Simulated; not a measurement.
Method: DFT PBE, scalar-relativistic, plane waves, PAW. All cells share a 420 eV cutoff and Γ-centred k meshes spaced about 0.3 Å⁻¹ or finer (0.25 for metals, 2π included). No spin polarisation.

A search for BeH2 relaxed 38 candidates briefly (structure types from databases with the species swapped and random cells on Wyckoff sites, of up to 6 atoms) and refined the best few, then tested the leader with random kicks and phonons.

Energies over the elements count from the elements' standard structures at the same level (H₂ as a molecule), with no fitted energy shifts.

Question: Which structure came out lowest?

Answer: Space group P4_2/mcm (No. 132), tetragonal, a = 4.876 Å, c = 3.916 Å. Be has 4 H at 1.46 Å; around H lie 2 Be at 1.46 Å. It came from a random cell (P4_2/mcm). The next of the refined candidates, in C2/m (No. 12), is level with it within the noise. Its energy over the elements is −0.026 eV/atom, and it has a gap of 5.11 eV on the mesh. It still has imaginary phonons, to 40i cm⁻¹, so a distorted form should lie lower. With its atoms moved at random it came back.

```cif
data_structure
_symmetry_space_group_name_H-M 'P4_2/mcm'
_symmetry_Int_Tables_number 132
_cell_length_a 4.8764
_cell_length_b 4.8764
_cell_length_c 3.9160
_cell_angle_alpha 90.000
_cell_angle_beta 90.000
_cell_angle_gamma 90.000
_cell_volume 93.12
loop_
_atom_site_label
_atom_site_type_symbol
_atom_site_symmetry_multiplicity
_atom_site_Wyckoff_symbol
_atom_site_fract_x
_atom_site_fract_y
_atom_site_fract_z
_atom_site_occupancy
Be1 Be 2 d 0.50000 0.50000 0.25000 1
H1 H 4 i 0.65788 0.65788 0.00000 1
```

The search never met the form on record, so its leader may well not be the known structure. It is the lowest that this search found, not a proven ground state; larger cells weren't tried, and a mixture of other phases may lie lower. Weakly bound directions are ill-defined at this level, which has no dispersion term. Kohn–Sham gaps at this level usually fall short of measured ones. With hydrogen, zero-point motion can shift formation energies by some tens of meV/atom. The part of the Crystallography Open Database at hand lists BeH2 in space group No. 72, which no cell shown has. The runs of the search kept here took about 20 CPU minutes on Intel(R) Xeon(R) 6975P-C (Granite Rapids), a shared host. Some structure types and database cells were kept out of the candidates from the start, so a known form may be missing.
